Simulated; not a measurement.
# Structure search for TaMnB4

Computed with an electronic-structure code, DFT PBE, scalar-relativistic, plane waves, PAW. All cells share a 420 eV cutoff and Γ-centred k meshes spaced at most about 0.3 Å⁻¹ (about 0.25 or finer for metals, 2π included). Spin is collinear.

Formation energies are uncorrected and refer to the elements' standard structures at the same level.

Temperature and zero-point effects are left out. Larger cells and other orderings weren't all tried, so the list isn't exhaustive. Spin–orbit coupling, which can matter for Ta, is left out. The magnetic state reached may not be the lowest.

Invented guesses were relaxed alike, and ends that match in structure, energy and magnetic state were merged. ΔE counts from the first row. Coordination counts B atoms around Mn and Ta (those within 1.25 times the shortest such distance or 1.15 times the sum of covalent radii, 1.27 where that leaves under three; the shortest distance is added where it exceeds 1.18 times the sum of covalent radii). The ends were matched against large subsets of the Crystallography Open Database and the Materials Project, so a missing match doesn't prove that a structure is unreported.

```csv
#,reached from,type and space group,atoms,Å³/atom,coordination,ΔE (meV/atom),gap on mesh (eV),moments,in databases,checks
1,TiB4Mo type (P6/mmm),P6/mmm (No. 191),6,8.4,"Ta 12, Mn 12",0,0.00,"parallel, 2.1 μB",no match,no imaginary mode at Γ (other wave vectors untested)
2,LaCeOs4 type (F-43m),F-43m (No. 216),6,8.5,"Ta 12, Mn 12",782,0.00,"parallel, 1.6 μB",no match,-
3,LiBH4 type (F-43m),F-43m (No. 216),6,16.1,"Ta 4, Mn 12 from 3.0 Å",1558,0.00,"parallel, 4.3 μB",no match,-
```

The lowest: Space group P6/mmm (No. 191), hexagonal, a = 3.052 Å, c = 6.281 Å. Ta has 12 B at 2.43 Å, 6 Ta at 3.05 Å and 2 Mn at 3.14 Å; around Mn lie 12 B at 2.30 Å, 6 Mn at 3.05 Å and 2 Ta at 3.14 Å; B is surrounded by 3 B at 1.76 Å, 3 Mn at 2.30 Å and 3 Ta at 2.43 Å. Its energy over the elements is −0.49 eV/atom. It lies below the elements, which doesn't yet make it stable against other compounds or structures. An observed structure of this formula, if there is one, may be missing.

```xyz
6
Lattice="3.0519 0.0000 0.0000 -1.5260 2.6430 0.0000 0.0000 0.0000 6.2813" Properties=species:S:1:pos:R:3 pbc="T T T"
Ta    0.0000    0.0000    3.1407
Mn    0.0000    0.0000    0.0000
B     0.0000    1.7620    4.8102
B     0.0000    1.7620    1.4711
B     1.5260    0.8810    4.8102
B     1.5260    0.8810    1.4711
```

The second: Space group F-43m (No. 216), cubic, a = 5.879 Å. Ta is surrounded by 12 B at 2.46 Å and 4 Mn at 2.55 Å; around Mn lie 12 B at 2.42 Å and 4 Ta at 2.55 Å; B is surrounded by 3 B at 1.92 Å, 3 B at 2.23 Å, 3 Mn at 2.42 Å and 3 Ta at 2.46 Å. Counting B atoms around Mn and Ta, the first and the second both have Ta 12, Mn 12. The first holds B–B nets (shortest 1.76 Å); the second holds B–B units of three or more atoms (shortest 1.92 Å). Cells relaxed within their symmetry can be saddle points.

Space group F-43m (No. 216). a = 5.879 Å, b = 5.879 Å, c = 5.879 Å, α = 90.00°, β = 90.00°, γ = 90.00°
| atom | site | symmetry | x | y | z |
| --- | --- | --- | --- | --- | --- |
| Ta | 4a | -43m | 0.0000 | 0.0000 | 0.0000 |
| Mn | 4c | -43m | 0.2500 | 0.2500 | 0.2500 |
| B | 16e | .3m | 0.3844 | 0.1156 | 0.8844 |

Some candidate types were left out of the draw beforehand, so a known form may be missing.
